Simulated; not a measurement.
LiIn:
```xyz
4
Lattice="0.0000 3.4513 3.4513 3.4513 0.0000 3.4513 3.4513 3.4513 0.0000" Properties=species:S:1:pos:R:3 pbc="T T T"
Li     3.4513     3.4513     3.4513
Li     5.1770     5.1770     5.1770
In     0.0000     0.0000     0.0000
In     1.7257     1.7257     1.7257
```

Relaxed with PBE. Special points in fractions of this cell's reciprocal vectors: Γ (0.000, 0.000, 0.000); X (0.500, 0.000, 0.500); U (0.625, 0.250, 0.625); K (0.375, 0.375, 0.750); L (0.500, 0.500, 0.500); W (0.500, 0.250, 0.750).

List the band energies nearest the Fermi level at these points for PBE with spin–orbit coupling in a plane-wave PAW code.

In eV from the Fermi level; about four levels below and three above (degenerate sets whole), none deeper than 8.9 eV; points with the same levels are listed once.

```csv
k,below,above
Γ,–,0.37 0.37 0.41 0.41
X,-0.06 -0.06 -0.06 -0.06,6.41 6.41 6.41 6.41
U,-3.47 -3.47 -2.19 -2.19,0.08 0.08 2.09 2.09
L,-0.54 -0.54 -0.09 -0.09,0.99 0.99 1.03 1.03
W,-3.22 -3.22 -3.12 -3.12,1.86 1.86 1.94 1.94
```

Space group Fd-3m. The workflow started from a Materials Project entry (that database holds measured and hypothetical structures alike); the Crystallography Open Database files this formula in space group No. 227, but the cells were not matched. Whether it is the stable phase at ambient conditions was not checked. The PBE relaxation kept the symmetry of its start; of distortions, only those at the zone centre were tested.

Potentials: the later of the program's two PAW sets.
